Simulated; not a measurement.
Input, command and steps of a relaxation.

```yaml
crystal:
  lattice:
    - [4.1104221869, 0.0, 0.0]
    - [-2.0552110935, 3.5597300341, 0.0]
    - [0.0, 0.0, 7.3270033234]
  atoms:
    - { symbol: Sb, position: [0.0, 0.0, 0.0] }
    - { symbol: Al, position: [0.3333333333, 0.6666666667, 0.6077431681] }
    - { symbol: Al, position: [0.6666666667, 0.3333333333, 0.3922568319] }
    - { symbol: Ge, position: [0.3333333333, 0.6666666667, 0.2435797469] }
    - { symbol: Ge, position: [0.6666666667, 0.3333333333, 0.7564202531] }
basis:
  ecutwfc: 500
kpoints:
  mp_grid: { grid: [12, 12, 6] }
hamiltonian:
  xc: r2scan
scf:
  occupations: { method: gaussian, width: 0.1 }
output:
  forces: true
  stress: true
  eigenvalues: true
  write_density: true
  write_potential: true
  elf: true
  volumetric_format: npy
relax:
  adjacent_minimum: "off"
  f_tol: 0.01
  max_steps: 60
  cell: { stress_tol: 0.1 }
```

```bash
dft run input.yaml --threads 1 --pin off --max-ram 2560MiB --backend cpu --events-out ev --progress --plain --runs-dir out
```

Computed with DFT r2SCAN, scalar-relativistic, plane waves, PAW.

Of 4 frames 3 are shown, positions in Å and forces in eV/Å; the SCF threshold varies from step to step. Steps run on the plane waves of an earlier cell, with a Pulay correction in the pressure. The basis is chosen afresh for the last frame, the zero of the energies, and at times for earlier ones too; energy and pressure can step there, also at an unchanged geometry. Where two frames share a geometry here, they differ by under 2 meV/atom and 0.3 GPa.

```xyz
5
Lattice="4.1104 0.0000 0.0000 -2.0552 3.5597 0.0000 0.0000 0.0000 7.3270" Properties=species:S:1:pos:R:3:forces:R:3 pbc="T T T" step=1 free_energy_over_end_meV_per_atom=0.17 pressure_GPa=0.14
Sb    0.0000    0.0000    0.0000    0.0000    0.0000    0.0000
Al    0.0000    2.3732    4.4529    0.0000    0.0000    0.0133
Al    2.0552    1.1866    2.8741    0.0000    0.0000   -0.0133
Ge    0.0000    2.3732    1.7847    0.0000    0.0000   -0.0416
Ge    2.0552    1.1866    5.5423    0.0000    0.0000    0.0416
5
Lattice="4.1210 0.0000 0.0000 -2.0605 3.5689 0.0000 0.0000 0.0000 7.2967" Properties=species:S:1:pos:R:3:forces:R:3 pbc="T T T" step=2 free_energy_over_end_meV_per_atom=0.02 pressure_GPa=0.04
Sb    0.0000    0.0000    0.0000    0.0000    0.0000    0.0000
Al    0.0000    2.3793    4.4411    0.0000    0.0000   -0.0169
Al    2.0605    1.1896    2.8556    0.0000    0.0000    0.0169
Ge    0.0000    2.3793    1.7687    0.0000    0.0000    0.0076
Ge    2.0605    1.1896    5.5281    0.0000    0.0000   -0.0076
5
Lattice="4.1207 0.0000 0.0000 -2.0603 3.5686 0.0000 0.0000 0.0000 7.3031" Properties=species:S:1:pos:R:3:forces:R:3 pbc="T T T" step=4 free_energy_over_end_meV_per_atom=0.00 pressure_GPa=-0.01
Sb    0.0000    0.0000    0.0000    0.0000    0.0000    0.0000
Al    0.0000    2.3791    4.4426    0.0000    0.0000   -0.0058
Al    2.0603    1.1895    2.8604    0.0000    0.0000    0.0058
Ge    0.0000    2.3791    1.7717    0.0000    0.0000   -0.0028
Ge    2.0603    1.1895    5.5313    0.0000    0.0000    0.0028
```

The run took 3 min on 1 thread of Arm Neoverse V1, with other jobs on the host, peak memory 0.81 GiB.